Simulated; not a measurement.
A run. Input:

Input:
```yaml
crystal:
  lattice:
    - [2.9393296257, 0.0, 0.0]
    - [-1.4696648128, 2.5455341259, 0.0]
    - [0.0, 0.0, 37.0]
  periodic: [true, true, false]
  atoms:
    - { symbol: F, position: [0.0, 0.0, 0.4257305849] }
    - { symbol: W, position: [0.6666666667, 0.3333333333, 0.4667210136] }
    - { symbol: C, position: [0.0, 0.0, 0.5] }
    - { symbol: W, position: [0.3333333333, 0.6666666667, 0.5332789864] }
    - { symbol: F, position: [0.0, 0.0, 0.5742694151] }
kpoints:
  mp_grid: { grid: [24, 24, 1] }
hamiltonian:
  xc: r2scan
  dispersion: d4
  pseudopotentials: { kind: paw }
scf:
  occupations: { method: gaussian, width: 0.05 }
checkpoint: { read: metal.run }
output: { write_density: true, elf: true, volumetric_format: npy }
```

Output (shortened):

```
Pseudopotential: F, paw, valence charge 7
Pseudopotential: W, paw, valence charge 14
Pseudopotential: C, paw, valence charge 4
Functional definition: r2SCAN
Crystal: 5 atoms, lattice volume = 276.840 Å³
Basis set: ecut = 500 eV, 7131 PW (Γ), exchange–correlation on 96×96×1080 points (64 copies of the dense FFT grid, shifted against one another)
Bands: 33, of which v1, the nominal top of the filled ones, is band 23 counted from 1 (22 counted from 0)
Symmetry: 12 space group operations
Space group: P-3m1 (ITA 164), of the structure as read, at distance tolerance 6.5e-5 Å
k-points: 61 of 576
Stability of the state it starts from, as read at its close in the unpolarized treatment …
iter 1 solved again at ethr=4.00e-7 eV; its pass at ethr=3.10e-3 eV (dr2=1.84e-4 eV) is discarded
SCF iter   1: F=—  HF=-22664.555090 eV  |F-HF|=—  |Δ(HF+E_count)|=         —  Δρ=1.50e-6  dr2=4.95e-9  dr2_τ=1.21e-9  ethr=4.00e-7  ⟨swp⟩=7.2  Hψ=26857  notcnv=0
preconditioner: auto → LDOS
SCF iter   2: F=—  HF=-22664.554958 eV  |F-HF|=—  |Δ(HF+E_count)|=   1.32e-4  Δρ=1.97e-6  dr2=9.78e-9  dr2_τ=1.82e-9  ethr=1.08e-11  ⟨swp⟩=20.5  Hψ=15825  notcnv=0
SCF iter   3: F=-22664.554958 eV  HF=-22664.554958 eV  |F-HF|=1.59e-9  |Δ(HF+E_count)|=  9.24e-10  Δρ=7.70e-7  dr2=1.36e-9  dr2_τ=3.63e-10  ethr=1.08e-11  ⟨swp⟩=5.4  Hψ=7350  notcnv=0
SCF 1 converged in 3 iterations: F = -22664.554958 eV  dr2 = 1.36e-9
SCF converged after 3 iterations
Stability not checked: this state was not tested for a lower state beside it, because too few of the mixer's solves of this state at the end of the SCF gave a …
Free energy (F): -22664.554958 eV
Harris-Foulkes:  -22664.554958 eV  (|F-HF|=1.59e-9)
Internal energy: -22664.551118 eV  (E = F + TS)
E sigma→0 (E₀):  -22664.553038 eV
Entropy (-TS):   -0.003840 eV (-0.768 meV/atom)
Fermi energy:    -5.175816 eV
--- Per-component energies (eV) ---
  E_band       = -1320.699259
  E_kinetic    = 1413.780129
  E_local      = -184643.564515  (includes V_loc(G=0)·N_el)
  E_nonlocal   = 175.950085
  E_hartree    = 91457.930093
  E_xc         = -704.461334
  E_vxc        = -818.190719  (∫ρ·V_xc dr)
  E_paw        = -17693.183556  (= ΣΔE_a)
  E_vpaw       = -411.918942  (= ΣTr[D̂ρ^β])
  E_aug_tail   = 0.001931  (compensation charges beyond the density's cutoff)
  E_vtau       = 47.389753  (kinetic-family band-sum trace: ∫τ·v_τ [+ j·A + Jᵃ·Aᵃ] dr)
  E_ewald      = 87330.672056
  E_disp       = -0.412553  (pairwise vdW)
  E_core_change = -1.263454  (= ΣΔE_core)
  E_smearing   = -0.003840  (= −TS)
  E_closure    =  0.000000  (closes the sum)
  Σ components = -22664.554958   (vs F -22664.554958, Δ=0.00e0)
  [band-id]    e_kinetic+e_local+e_nonlocal+2·e_hartree+e_vxc+e_vpaw+e_augmentation_tail+e_vtau = -1320.692092   (vs E_band -1320.699259, Δ=7.17e-3)
--- Band table (eV; the first three rows and the last of 61) ---
  k-point 0: bands = ["-82.4345", "-82.3996", "-46.5687", "-46.0907", "-45.6771", "-45.6771", "-45.6340", "-45.6340", "-32.3300", "-32.3054", "-20.7267", "-15.4687", "-12.9234", "-12.1097", "-12.1097", "-12.0880", "-12.0880", "-11.4109", "-10.8653", …
  k-point 1: bands = ["-82.4334", "-82.3988", "-46.5650", "-46.0906", "-45.6910", "-45.6813", "-45.6472", "-45.6360", "-32.3247", "-32.3011", "-20.6982", "-15.4187", "-12.9319", "-12.1565", "-12.1311", "-12.1060", "-12.0877", "-11.4033", "-10.9275", …
  k-point 2: bands = ["-82.4303", "-82.3965", "-46.5539", "-46.0903", "-45.7311", "-45.6932", "-45.6855", "-45.6423", "-32.3093", "-32.2884", "-20.6152", "-15.2734", "-12.9558", "-12.2946", "-12.2468", "-12.1062", "-12.0813", "-11.3998", "-11.0857", …
  k-point 60: bands = ["-82.3547", "-82.3547", "-46.3100", "-46.2970", "-46.2970", "-46.1528", "-46.0346", "-46.0346", "-32.0277", "-32.0238", "-18.9158", "-14.0326", "-14.0326", "-13.2241", "-13.2241", "-13.1504", "-12.9498", "-12.0734", "-12.0734", …
  the weakly bound empty levels are not read free of the cell's end (no_gap_told)
```

Cost: very roughly 70 core-seconds on shared cores.

The layer was typed in or built on a layer type; whether it exists free-standing was not checked. The r²SCAN+D4 relaxation kept the symmetry of its start; whether a distortion lowers the energy is not shown. No spin polarisation was allowed. No Hubbard U is applied. Spin–orbit coupling is left out wherever it is not named.

Potentials: the later of the program's two PAW sets.

The program is a plane-wave DFT code.
